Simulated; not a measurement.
# RaGe3 in the TiAl3-type structure

Level of theory: DFT, PBE, scalar-relativistic, no spin polarisation; plane waves to 600 eV with PAW datasets, 10×10×10 k-mesh, Gaussian smearing of 0.05 eV; PAW files: the program's generated set soft_2.

```
Ra Ge
1.0
    -2.41573    2.41573    4.62106
     2.41573   -2.41573    4.62106
     2.41573    2.41573   -4.62106
Ra Ge
1 3
Cartesian
  0.0000 0.0000 0.0000
  0.0000 0.0000 4.6211
  0.0000 2.4157 2.3105
  2.4157 0.0000 2.3105
```

The structure was built from a prototype; whether the compound forms in it isn't claimed.

The run above is the reference. The same cell was run again with other input settings; several of them aren't fit for production, so the rows show the settings' effect and aren't properties of the material.

```tsv
keys changed	outcome	ΔE (meV/atom)	P (GPa)	gap on the mesh (eV)	cell moment (μB)	largest force component (eV/Å)	SCF iterations	rough core-seconds	new warnings
none (reference)	converged	0.0	0.0	metal	–	0.000	–	–	–
scf.occupations.width: 0.05 → 0.005; kpoints.mp_grid.grid: [10, 10, 10] → [8, 8, 8]; scf.convergence.dr2_threshold: 1e-08	converged	3.6	0.0	metal	–	0.000	9	30	stress scf threshold loose
accuracy: "high"; scf.occupations.method: "gaussian" → "methfessel_paxton"; scf.occupations.width: 0.05 → 0.1	converged	0.0	0.0	metal	–	0.000	13	50	–
```

ΔE is the energy with the smearing extrapolated to zero. It is left out where the change alters the Hamiltonian or the spin treatment. The varied runs start from atomic densities (corrected by the program's trained start where that serves), with the default search for lower states unless a row changes it.

**Question.** What happens with these changes: basis.xc_grid: 1; hamiltonian.xc: "pbe" → "r2scan"?

**Answer.** outcome converged, P (GPa) -0.2, gap on the mesh (eV) metal, largest force component (eV/Å) 0.000, SCF iterations 10, rough core-seconds 90.

**Question.** What happens with these changes: hamiltonian.pseudopotentials: {"kind": "nc", "accuracy": "standard"}; magnetization: {"noncollinear": true, "spin_orbit": true}?

**Answer.** outcome refused, SCF iterations 0, rough core-seconds 0.1. Message: inconsistent input (magnetization.spin_orbit, hamiltonian.pseudopotentials.kind): true requires a fully-relativistic hamiltonian.pseudopotentials.kind (nc_fr or paw_fr), or kind: all_electron without datasets and paw, which then solves Dirac's equation on LAPW.

3 further runs (cut off, refused for memory, with changed atoms or starts, or in doubt) are left out.

Of the reference: For elements this heavy, spin–orbit coupling would shift levels and gaps; it isn't included here. A displaced or strained copy of the relaxed cell lay 1.1 meV/atom lower, so the structure isn't a true minimum at this level, unless the mesh, which matters in a metal, makes it so.

Hardware used for the timed runs behind this: 2 threads of Arm Neoverse V1. The hosts were shared with other jobs. The program was a development build.
